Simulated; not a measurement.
Ge$_{2}$H:
```
Ge2H
1.0
    3.98869     0.00000     0.00000
   -1.99435     3.45431     0.00000
    0.00000     0.00000    41.00000
Ge H
4 2
Direct
  0.00000   0.00000   0.45085
  0.33333   0.66667   0.47009
  0.33333   0.66667   0.52991
  0.00000   0.00000   0.54915
  0.00000   0.00000   0.41334
  0.00000   0.00000   0.58666
```
Free-standing layer in the xy plane with vacuum along z and no interaction between images.

Relaxed with r²SCAN+D4. The unnamed program at the r²SCAN+D4 level (PAW) gives a gap of 0.86 eV.

**Question.** What gap does HSE06 give on the same cell (PAW)?

**Answer.** 1.23 eV, 0.36 eV more. The hybrid was solved on a coarser mesh and at special points; its gap is the smallest among all of these.

```csv
k,v1 r²SCAN+D4,c1 r²SCAN+D4,v1 HSE06,c1 HSE06
Γ,0.00,0.86,0.00,1.23
M,-1.66,1.34,…,…
K,-2.46,3.18,…,…
```

**Question.** Top valence (v1) and lowest conduction level (c1) in eV from each method's valence maximum (which need not be a listed point): supply the withheld HSE06 values.

**Answer.** 
- M, v1 HSE06: -1.72
- M, c1 HSE06: 1.68
- K, v1 HSE06: -2.56
- K, c1 HSE06: 3.52

Cost on shared cores: the r²SCAN+D4 run (SCF on a 12×12×1 mesh, then bands and DOS) about 12 core-minutes (a rough figure), the HSE06 run (SCF on 6×6×1, then a few points) around 23 core-minutes (rough); the tasks are unlike.

Space group P-6m2 (lonsdaleite (0001) sheet of 2 bilayers). The layer was typed in or built on a layer type; whether it exists free-standing was not checked. Symmetry was held in the r²SCAN+D4 relaxation; its stability against distortions is not shown here. Spin–orbit coupling is left out wherever it is not named.

Potentials: the later of the program's two PAW sets.
